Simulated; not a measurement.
Given:

GeS:
```xyz
8
Lattice="8.4754 0.0000 0.0000 0.0000 3.5975 0.0000 0.0000 0.0000 5.6242" Properties=species:S:1:pos:R:3 pbc="T T T"
Ge     3.1077     0.8994     4.7030
Ge     7.3454     0.8994     3.7333
Ge     5.3677     2.6981     0.9212
Ge     1.1300     2.6981     1.8909
S      6.9565     0.8994     0.5458
S      2.7188     0.8994     2.2663
S      1.5189     2.6981     5.0784
S      5.7566     2.6981     3.3579
```

This is the HSE06-relaxed structure. Tensor components refer to the Cartesian frame of this cell.

Problem. All from DFT-HSE06 with PAW potentials, unless another level is named. Estimate the gap with spin–orbit coupling.

Solution. 1.22 eV (at the special points and the edges found without it).

Problem. Predict the smallest direct gap on the standard path.

Solution. 1.62 eV.

Problem. Predict the band gap.

Solution. 1.23 eV (indirect).

Problem. Give the valence-band maximum.

Solution. on the Γ–Z line, 20 % of the way from Γ (k = 0.000, 0.000, -0.102).

Problem. What about the conduction-band minimum?

Solution. at T (k = 0.000, 0.500, 0.500).

Space group Pnma. The cell was relaxed with HSE06 under the symmetry of its start. The volume moved by 54 % from the start of the relaxation. The hybrid was solved on a coarse mesh, the path and, where they were found, the r²SCAN edge points; its band edges are the extreme levels among these. Scalar-relativistic: spin–orbit coupling is off unless named, which matters more the heavier the elements.

Potentials: the later of the program's two PAW sets.
